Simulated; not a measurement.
Input:

Input:
```yaml
crystal:
  lattice:
    - [3.1288434517, 0.0, 0.0]
    - [-1.5644217258, 2.7096579136, 0.0]
    - [0.0, 0.0, 7.6272500708]
  atoms:
    - { symbol: Hf, position: [0.3333333333, 0.6666666667, 0.7209577498] }
    - { symbol: Hf, position: [0.3333333333, 0.6666666667, 0.2790422502] }
    - { symbol: Si, position: [0.0, 0.0, 0.0] }
    - { symbol: B, position: [0.0, 0.0, 0.5] }
    - { symbol: B, position: [0.6666666667, 0.3333333333, 0.5] }
kpoints:
  mp_grid: { grid: [11, 11, 4] }
  band_path:
    path:
      - [[0.0, 0.0, 0.0], [0.5, 0.0, 0.0], [0.3333333333, 0.3333333333, 0.0], [0.0, 0.0, 0.0], [0.0, 0.0, 0.5], [0.5, 0.0, 0.5], [0.3333333333, 0.3333333333, 0.5], [0.0, 0.0, 0.5]]  # Γ-M-K-Γ-A-L-H-A
      - [[0.5, 0.0, 0.5], [0.5, 0.0, 0.0]]  # L-M
      - [[0.3333333333, 0.3333333333, 0.5], [0.3333333333, 0.3333333333, 0.0]]  # H-K
    npoints: 8
basis: { ecutwfc: 600, xc_grid: 2 }
hamiltonian:
  xc: pbesol
  pseudopotentials: { paw: { folder: ./paw }, kind: paw_fr }
magnetization: { noncollinear: true, spin_orbit: true }
scf:
  n_extra_bands: 12
  convergence: { dr2_threshold: 0.0000000001 }
  occupations: { method: gaussian, width: 0.05 }
output: { eigenvalues: true }
```

Output (shortened):

```
Pseudopotential: Hf, paw, valence charge 26
Pseudopotential: Si, paw, valence charge 4
Pseudopotential: B, paw, valence charge 3
Functional definition: PBEsol
non-collinear run that drives no moment, with spin-orbit …
Crystal: 5 atoms, lattice volume = 64.665 Å³
Basis set: ecut = 600 eV, 2203 PW (Γ), exchange–correlation on 50×50×128 points (8 copies of the dense FFT grid, shifted against one another)
Bands: 74, of which v1, the nominal top of the filled ones, is band 62 counted from 1 (61 counted from 0)
Symmetry: 12 space group operations + 12 with time reversal
k-points: 48 of 484 (time reversal used)
Projection manifold: j_resolved (fully-relativistic pseudo-atomic orbitals)
SCF iter   1: F=—  HF=-32166.451508 eV  |F-HF|=—  |Δ(HF+E_count)|=         —  Δρ=5.28e-2  dr2=5.88e0  dr2_m=0.00e0 (ungated)  ethr=3.10e-3  |M|=0.00e0 ∫|m|=0.00e0 μB  |m|>n=0.0e0 m-floor=0.0e0 τ_xc=0.0e0  β_m=0.30  ⟨swp⟩=6.0  Hψ=15556  notcnv=0  defer=6
preconditioner: auto → Kerker (q_TF=auto, 2.709 Å⁻¹)
spin=Noncollinear: Kerker preconditioning applied to the charge; magnetization (m_x, m_y, m_z) channels mix plain (no charge-response kernel on spin).
SCF iter   2: F=—  HF=-32166.003386 eV  |F-HF|=—  |Δ(HF+E_count)|=   4.48e-1  Δρ=3.91e-2  dr2=3.71e0  dr2_m=0.00e0 (ungated)  ethr=3.10e-3  |M|=0.00e0 ∫|m|=0.00e0 μB  |m|>n=0.0e0 m-floor=0.0e0 τ_xc=0.0e0  β_m=0.65  ⟨swp⟩=2.0  Hψ=4319  notcnv=0  defer=281
SCF iter   3: F=—  HF=-32165.402931 eV  |F-HF|=—  |Δ(HF+E_count)|=   6.00e-1  Δρ=8.90e-3  dr2=1.93e-1  dr2_m=0.00e0 (ungated)  ethr=3.10e-3  |M|=0.00e0 ∫|m|=0.00e0 μB  |m|>n=0.0e0 m-floor=0.0e0 τ_xc=0.0e0  β_m=0.52  ⟨swp⟩=2.9  Hψ=5746  notcnv=0  defer=293
SCF iter   4: F=—  HF=-32165.294927 eV  |F-HF|=—  |Δ(HF+E_count)|=   1.08e-1  Δρ=6.71e-3  dr2=7.65e-2  dr2_m=0.00e0 (ungated)  ethr=3.11e-4  |M|=0.00e0 ∫|m|=0.00e0 μB  |m|>n=0.0e0 m-floor=0.0e0 τ_xc=0.0e0  β_m=0.76  ⟨swp⟩=2.7  Hψ=7465  notcnv=0  defer=320
SCF iter   5: F=—  HF=-32165.283249 eV  |F-HF|=—  |Δ(HF+E_count)|=   1.17e-2  Δρ=1.08e-3  dr2=2.55e-3  dr2_m=0.00e0 (ungated)  ethr=1.23e-4  |M|=0.00e0 ∫|m|=0.00e0 μB  |m|>n=0.0e0 m-floor=0.0e0 τ_xc=0.0e0  β_m=0.84  ⟨swp⟩=2.4  Hψ=4267  notcnv=0  defer=320
SCF iter   6: F=—  HF=-32165.283488 eV  |F-HF|=—  |Δ(HF+E_count)|=   2.40e-4  Δρ=5.54e-4  dr2=4.26e-4  dr2_m=0.00e0 (ungated)  ethr=4.11e-6  |M|=0.00e0 ∫|m|=0.00e0 μB  |m|>n=0.0e0 m-floor=0.0e0 τ_xc=0.0e0  β_m=0.92  ⟨swp⟩=2.0  Hψ=6192  notcnv=0  defer=320
SCF iter   7: F=—  HF=-32165.283369 eV  |F-HF|=—  |Δ(HF+E_count)|=   1.20e-4  Δρ=1.38e-4  dr2=2.19e-5  dr2_m=0.00e0 (ungated)  ethr=6.87e-7  |M|=0.00e0 ∫|m|=0.00e0 μB  |m|>n=0.0e0 m-floor=0.0e0 τ_xc=0.0e0  β_m=0.96  ⟨swp⟩=2.0  Hψ=6193  notcnv=0  defer=320
SCF iter   8: F=—  HF=-32165.283377 eV  |F-HF|=—  |Δ(HF+E_count)|=   8.21e-6  Δρ=3.37e-5  dr2=1.14e-6  dr2_m=0.00e0 (ungated)  ethr=3.53e-8  |M|=0.00e0 ∫|m|=0.00e0 μB  |m|>n=0.0e0 m-floor=0.0e0 τ_xc=0.0e0  β_m=0.98  ⟨swp⟩=2.0  Hψ=6193  notcnv=0  defer=320
SCF iter  12: F=-32165.283431 eV  HF=-32165.283431 eV  |F-HF|=7.28e-12  |Δ(HF+E_count)|=  9.46e-11  Δρ=1.62e-7  dr2=1.51e-11  dr2_m=0.00e0 (ungated)  ethr=1.00e-12  |M|=0.00e0 ∫|m|=0.00e0 μB  |m|>n=0.0e0 m-floor=0.0e0 τ_xc=0.0e0  ⟨swp⟩=10.9  Hψ=13743  notcnv=0…
SCF 1 converged in 12 iterations: F = -32165.283431 eV  dr2 = 1.51e-11
NSCF: frozen V_eff on 75 k-points
SCF converged after 12 iterations
Magnetization: |M| = 0.0000 μB,  M = (+0.0000, +0.0000, +0.0000) μB
Absolute magnetization: 0.0000 μB (∫|m|)
  site 0: m = (+0.0000, +0.0000, +0.0000) μB, |m| = 0.0000 μB  (R = 1.02 Å)
  site 1: m = (+0.0000, +0.0000, +0.0000) μB, |m| = 0.0000 μB  (R = 1.02 Å)
  site 2: m = (+0.0000, +0.0000, +0.0000) μB, |m| = 0.0000 μB  (R = 1.15 Å)
  site 3: m = (+0.0000, +0.0000, +0.0000) μB, |m| = 0.0000 μB  (R = 0.75 Å)
  site 4: m = (+0.0000, +0.0000, +0.0000) μB, |m| = 0.0000 μB  (R = 0.75 Å)
Free energy (F): -32165.283431 eV
Harris-Foulkes:  -32165.283431 eV  (|F-HF|=7.28e-12)
Internal energy: -32165.281918 eV  (E = F + TS)
E sigma→0 (E₀):  -32165.282675 eV
Entropy (-TS):   -0.001513 eV (-0.303 meV/atom)
Fermi energy:    17.067811 eV
--- Per-component energies (eV) ---
  E_band       = 46.078059
  E_kinetic    = 960.482094
  E_local      = -14601.101273  (includes V_loc(G=0)·N_el)
  E_nonlocal   = 184.559992
  E_hartree    = 7147.554600
  E_xc         = -652.814928
  E_vxc        = -637.649636  (∫ρ·V_xc dr)
  E_paw        = -15849.013592  (= ΣΔE_a)
  E_vpaw       = -155.322140  (= ΣTr[D̂ρ^β])
  E_aug_tail   = 0.000051  (compensation charges beyond the density's cutoff)
  E_ewald      = -9357.517764
  E_core_change = 2.568903  (= ΣΔE_core)
  E_smearing   = -0.001513  (= −TS)
  E_closure    =  0.000000  (closes the sum)
  Σ components = -32165.283431   (vs F -32165.283431, Δ=0.00e0)
  [band-id]    e_kinetic+e_local+e_nonlocal+2·e_hartree+e_vxc+e_vpaw+e_augmentation_tail = 46.078287   (vs E_band 46.078059, Δ=2.28e-4)
--- Band table (eV; the first three rows and the last of 48) ---
  k-point 0: bands = ["-44.2596", "-44.2596", "-44.2538", "-44.2538", "-18.5351", "-18.5351", "-18.5009", "-18.5009", "-11.0718", "-11.0718", "-10.8953", "-10.8953", "-10.4925", "-10.4925", "-10.4720", "-10.4720", "4.3442", "4.3442", "4.8213", "4.8213", …
  k-point 1: bands = ["-44.2595", "-44.2595", "-44.2539", "-44.2539", "-18.5338", "-18.5338", "-18.5022", "-18.5022", "-11.0634", "-11.0634", "-10.9043", "-10.9043", "-10.4921", "-10.4921", "-10.4725", "-10.4725", "4.4427", "4.4427", "4.8211", "4.8211", …
  k-point 2: bands = ["-44.2594", "-44.2594", "-44.2540", "-44.2540", "-18.5323", "-18.5323", "-18.5036", "-18.5036", "-11.0541", "-11.0541", "-10.9144", "-10.9144", "-10.4916", "-10.4916", "-10.4730", "-10.4730", "4.5581", "4.5581", "4.8209", "4.8209", …
  k-point 47: bands = ["-44.2027", "-44.2027", "-44.1975", "-44.1975", "-18.7003", "-18.6975", "-18.6813", "-18.6788", "-11.1672", "-11.1672", "-11.1629", "-11.1568", "-11.0630", "-11.0583", "-10.9879", "-10.9856", "4.8144", "4.8147", "4.8221", "4.8224", …
```

Cost: around 2.6 core-minutes (rough) on shared cores.

Space group P-6m2. The start of the workflow was typed in or built on a structure type; neither database checked (COD, Materials Project) lists it. Whether it is the stable phase at ambient conditions was not checked. The PBEsol relaxation kept the symmetry of its start; its stability against distortions is not shown here. No spin polarisation was allowed.

Potentials: the earlier of the program's two PAW sets. The files were generated under PBE; for other functionals the program regenerates the frozen cores, and for LDA and PBEsol the local potential too.

The program is a plane-wave DFT code.
